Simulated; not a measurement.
One crystal and one scan (energy against volume) at two levels, r2SCAN+rVV10 (plane waves to 500 eV, PAW, scalar-relativistic) and PBE-D3(BJ) (plane waves to 420 eV, PAW, scalar-relativistic), each from its own relaxed cell and on its own mesh. The cell shown is that of r2SCAN+rVV10.

hypothetical Ta2N (anti-CdI2 type)

```xyz
3
Lattice="3.0667 0.0000 0.0000 -1.5333 2.6558 0.0000 0.0000 0.0000 4.8845" Properties=species:S:1:pos:R:3 pbc="T T T"
N      0.0000     0.0000     0.0000
Ta     0.0000     1.7705     1.2556
Ta     1.5333     0.8853     3.6289
```

This relaxed cell (volume V₀) is scaled evenly in all directions, its shape held. The atoms relax within the cell's symmetry.

Energies are smeared free energies. Spin-orbit coupling is left out, though Ta is heavy. Ta2N is run without spin polarisation. Ta2N was placed on the CdI2 prototype; in this space group it isn't among the measured cells at hand, so it is a hypothetical phase, unless it forms under other conditions. Ta2N was relaxed with its symmetry unable to fall. With the shape held, the modulus is that of even scaling; a crystal free to change shape is softer. Percentages come from the unrounded values. Both scans cover V/V₀ from 0.900 to 1.100.

Results of r2SCAN+rVV10:

| Quantity | Result |
|---|---|
| Lattice constant a (Å) | 3.067 |
| Lattice constant c (Å) | 4.884 |
| Relaxed volume (Å³/atom) | 13.26 |
| Pressure at the smallest volume (GPa) | 39.3 |
| Energy cost of the largest compression (meV/atom) | 148 |
| Energy cost of the largest expansion (meV/atom) | 104 |
| Bulk modulus at fixed cell shape B₀ (third-order Birch-Murnaghan fit) (GPa) | 297.1 |
| Pressure for 5 % compression (fit) (GPa) | 17.0 |

Problem. Estimate the PBE-D3(BJ) values.

Solution. 
```json
[
 {"quantity": "Lattice constant a (Å)", "PBE-D3(BJ)": "3.075", "r2SCAN+rVV10 − PBE-D3(BJ)": "-0.008 (-0.3 %)"},
 {"quantity": "Lattice constant c (Å)", "PBE-D3(BJ)": "4.851", "r2SCAN+rVV10 − PBE-D3(BJ)": "+0.033 (+0.7 %)"},
 {"quantity": "Relaxed volume (Å³/atom)", "PBE-D3(BJ)": "13.24", "r2SCAN+rVV10 − PBE-D3(BJ)": "+0.02 (+0.2 %)"},
 {"quantity": "Pressure at the smallest volume (GPa)", "PBE-D3(BJ)": "38.2", "r2SCAN+rVV10 − PBE-D3(BJ)": "+1.1 (+2.9 %)"},
 {"quantity": "Energy cost of the largest compression (meV/atom)", "PBE-D3(BJ)": "144", "r2SCAN+rVV10 − PBE-D3(BJ)": "+4 (+3 %)"},
 {"quantity": "Energy cost of the largest expansion (meV/atom)", "PBE-D3(BJ)": "100", "r2SCAN+rVV10 − PBE-D3(BJ)": "+4 (+4 %)"},
 {"quantity": "Bulk modulus at fixed cell shape B₀ (third-order Birch-Murnaghan fit) (GPa)", "PBE-D3(BJ)": "287.5", "r2SCAN+rVV10 − PBE-D3(BJ)": "+9.6 (+3.4 %)"},
 {"quantity": "Pressure for 5 % compression (fit) (GPa)", "PBE-D3(BJ)": "16.5", "r2SCAN+rVV10 − PBE-D3(BJ)": "+0.5 (+3 %)"}
]
```

r2SCAN+rVV10 gives the higher value for: lattice constant c; pressure at the smallest volume; energy cost of the largest compression; energy cost of the largest expansion; bulk modulus at fixed cell shape B₀; pressure for 5 % compression. r2SCAN+rVV10 gives the lower value for: lattice constant a. They agree on: relaxed volume (within 0.6 %).

(A scan under strain: stresses follow from slopes of the energy per volume, elastic moduli from its curvatures.)
